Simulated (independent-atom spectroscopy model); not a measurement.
# EuNiGe₃: calculated X-ray and electron spectroscopy data

Density 7.729 g/cm³ (from a DFT-relaxed cell); formula mass 428 g/mol; mass fractions Eu 35.5 %, Ni 13.7 %, Ge 50.8 %.

**Electron mean free paths.** Computed with TPP-2M (inelastic) and free-atom Dirac partial waves (elastic, transport); the effective attenuation length for overlayers is L = λ(1 − 0.738 ω) with albedo ω = λ/(λ + λ_tr). The TPP-2M gap parameter is set to 0, which shortens the paths if the solid is an insulator. Both formulas are extrapolated above 2 keV.

TPP-2M valence count per formula unit: 30; free-electron plasmon energy 21.2 eV.

| energy (eV) | inelastic λ (nm) | elastic (nm) | transport (nm) | albedo | attenuation length (nm) |
| --- | --- | --- | --- | --- | --- |
| 100 | 0.487 | 0.319 | 1.11 | 0.304 | 0.378 |
| 131 | 0.527 | 0.351 | 1.14 | 0.315 | 0.404 |
| 700 | 1.40 | 0.738 | 2.99 | 0.319 | 1.07 |
| 1200 | 2.09 | 0.987 | 5.59 | 0.272 | 1.67 |
| 1400 | 2.36 | 1.07 | 6.76 | 0.258 | 1.91 |
| 1730 | 2.78 | 1.21 | 8.88 | 0.238 | 2.29 |
| 8000 | 9.68 | 3.09 | 80.5 | 0.107 | 8.91 |
| 10000 | 11.7 | 3.57 | 113 | 0.094 | 10.9 |

**X-ray optical constants.** Calculated from Henke scattering factors for independent atoms, n = 1 − δ + iβ; rough below about 100 eV and near edges. The attenuation length counts photoabsorption alone, and no critical angle is given where β exceeds 0.3 δ.

| hν (eV) | δ | β | attenuation length (μm) | critical angle (°) |
| --- | --- | --- | --- | --- |
| 91.84 | 2.009e-02 | 3.886e-02 | 0.0276 | – |
| 349 | 6.535e-03 | 3.495e-03 | 0.0809 | – |
| 606 | 2.443e-03 | 7.235e-04 | 0.225 | 4.01 |
| 5414.7 | 4.580e-05 | 3.120e-06 | 5.84 | 0.548 |
| 6403.8 | 3.209e-05 | 1.692e-06 | 9.11 | 0.459 |
| 8180 | 1.943e-05 | 1.807e-06 | 6.68 | 0.357 |
| 12398.4 | 8.919e-06 | 9.088e-07 | 8.76 | 0.242 |

The total electron density is 2.03 per Å³.

**Photoelectron survey.** Simulated survey. Each area is atoms × Dirac-Hartree-Slater cross section × dipole angular factor (unpolarised light) × TPP-2M mean free path, with flat transmission and tabulated elemental binding energies, so there are no chemical shifts. The TPP-2M gap parameter is set to 0, which shortens the paths if the solid is an insulator. Listed are full shells bound by more than 14 eV, with kinetic energy above 150 eV and area above 1 % of the strongest (a doublet is listed only if both partners pass the cuts on binding and kinetic energy, and then whole if its stronger partner passes 1 %); Auger lines and the 2s levels of N, O and F are left out, and shallow levels are bands in real solids.

Conditions: photon energy 1486.7 eV, 60° between source and analyser.

```
binding energy (eV)  assignment  relative intensity
               22.0       Eu 5p                 3.6
               29.2    Ge 3d5/2                11.2
               29.8    Ge 3d3/2                 7.7
               32.0       Eu 5s                 1.3
               66.2    Ni 3p3/2                 6.5
               68.0    Ni 3p1/2                 3.4
              110.8       Ni 3s                 4.0
              120.8    Ge 3p3/2                31.4
              124.9    Ge 3p1/2                16.3
              127.7    Eu 4d5/2                24.5
              133.0    Eu 4d3/2                17.0
              180.1       Ge 3s                16.0
              257.0    Eu 4p3/2                15.1
              284.0    Eu 4p1/2                 6.9
              360.0       Eu 4s                 5.7
              852.7    Ni 2p3/2                34.9
              870.0    Ni 2p1/2                17.7
             1008.6       Ni 2s                10.9
             1127.5    Eu 3d5/2                69.0
             1158.6    Eu 3d3/2                45.0
             1217.0    Ge 2p3/2               100.0
             1248.1    Ge 2p1/2                48.0
```
